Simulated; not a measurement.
ScF3:
```xyz
4
Lattice="4.0214 0.0000 0.0000 0.0000 4.0214 0.0000 0.0000 0.0000 4.0214" Properties=species:S:1:pos:R:3 pbc="T T T"
Sc     0.0000     0.0000     0.0000
F      0.0000     0.0000     2.0107
F      2.0107     0.0000     0.0000
F      0.0000     2.0107     0.0000
```

Cartesian axes are those of the cell as given.

Problem. Give the high-frequency dielectric tensor and the Born effective charge tensors of the independent atoms from DFPT, PBEsol in a plane-wave PAW code.

Solution. 
ε∞:
```
2.25  0.00  0.00
0.00  2.25  0.00
0.00  0.00  2.25
```
Z* of atom 1 (Sc), rows: field, columns: displacement, in e:
```
3.98  0.00  0.00
0.00  3.98  0.00
0.00  0.00  3.98
```
Z* of atom 2 (F), rows: field, columns: displacement, in e:
```
-0.64   0.00   0.00
 0.00  -0.64   0.00
 0.00   0.00  -2.70
```

Space group Pm-3m (ReO3 type). The workflow started from a Materials Project entry (that database holds measured and hypothetical structures alike); the Crystallography Open Database files this formula in space group No. 221, but the cells were not matched. Whether it is the stable phase at ambient conditions was not checked. Symmetry was held in the PBEsol relaxation; whether a distortion lowers the energy is not shown. The run is not spin-polarised.

Potentials: the earlier of the program's two PAW sets. The files were generated under PBE; for other functionals the program regenerates the frozen cores, and for LDA and PBEsol the local potential too.
